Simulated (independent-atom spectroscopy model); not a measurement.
**Ion backscattering of Ba₂LaBiO₆**

Material: Ba₂LaBiO₆, density 6.756 g/cm³ (from a DFT-relaxed cell). Simulated ion backscattering from a thin film (Rutherford cross sections with L'Ecuyer screening, mean atomic weights, no energy loss or resonances); ideal resolution, and atoms about as light as the ion give no peak.

Conditions: 1.5 MeV ⁴He ions, scattering angle 160°.

```csv
energy (keV),assignment,relative intensity,kinematic factor,cross section (b/sr)
556,O,5.1,0.3708,0.139
1340,Ba,91.9,0.8931,7.56
1341,La,47.6,0.8942,7.83
1393,Bi,100.0,0.9284,16.5
```

The calculation behind this (10 atoms in its input) took 0.01 s on one thread of Intel Xeon at 2.6 GHz. The host was shared with other jobs.
